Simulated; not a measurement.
According to plane-wave PAW PBE, LuIn₃ in the Cu3Au type structure (Pm-3m) relaxes to a = 4.611 Å. In has 12 nearest neighbours from 3.26 Å (cuboctahedral). Against the elements it lies at -0.32 eV/atom, with no fitted shifts.

Electronic character: metallic (no gap).

The workflow started from a Materials Project entry (that database holds measured and hypothetical structures alike); the Crystallography Open Database files this formula in space group No. 221, but the cells were not matched. Its standing as an ambient phase is unchecked. The cell was relaxed with PBE under the symmetry of its start; its stability against distortions is not shown here. The references are the lowest solids computed at this level, not always the standard phases. Spin–orbit coupling is left out wherever it is not named.

Potentials: the later of the program's two PAW sets.
